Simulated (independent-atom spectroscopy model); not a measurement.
Ti₃Rh₅: microprobe k-ratios

Material: Ti₃Rh₅, density 9.594 g/cm³ (from a cell in the Crystallography Open Database). k-ratios are calculated against notional pure-element standards by Monte Carlo with 8000 tracks; absorption is included, secondary fluorescence is not, and H to Be give no line.

Beam 15 keV at normal incidence, take-off angle 52.5°.

| line | mass share (%) | k-ratio | k / mass fraction | escaping fraction | mean depth (nm) |
| --- | --- | --- | --- | --- | --- |
| Ti Kα | 21.8 | 0.216 | 0.99 | 0.88 | 150 |
| Rh Lα | 78.2 | 0.769 | 0.98 | 0.90 | 170 |

Run: 0.54 s of CPU time on 1 thread of Intel(R) Xeon(R) Processor @ 2.60GHz (shared host), peak memory 0.87 GiB. The time includes the standards where they had not yet been cached.
